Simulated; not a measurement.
**Question.** Each is relaxed and computed with DFT-r²SCAN with PAW potentials. Which is the only one with a gap?
A. Sr2ZnWO6, I4/m (Pearson symbol tI20)
B. La2Zn6Ge3, P-62m (La on 2c, Zn on 3g, Zn on 3f, Ge on 3g)
C. YZnSi, P-6m2 (Y on 1a, Zn on 1d, Si on 1f)
D. WC, P-6m2 (W on 1a, C on 1f)

**Answer.** A, Sr2ZnWO6, I4/m (Pearson symbol tI20). Sr2ZnWO6: gap 3.41 eV (indirect); WC: metal; YZnSi: metal; La2Zn6Ge3: metal. Standing as an ambient phase not checked: Sr2ZnWO6, I4/m (Pearson symbol tI20); YZnSi, P-6m2 (Y on 1a, Zn on 1d, Si on 1f); La2Zn6Ge3, P-62m (La on 2c, Zn on 3g, Zn on 3f, Ge on 3g). Perhaps ordered models of mixed-site phases: Sr2ZnWO6, I4/m (Pearson symbol tI20); YZnSi, P-6m2 (Y on 1a, Zn on 1d, Si on 1f). All cells were relaxed under the symmetry of their starts (and spin orders); stability against distortions was not tested throughout. Rows with no word on spin ran without spin polarisation. Scalar-relativistic: spin–orbit coupling is off unless named, which matters more the heavier the elements.

Potentials: the later of the program's two PAW sets.
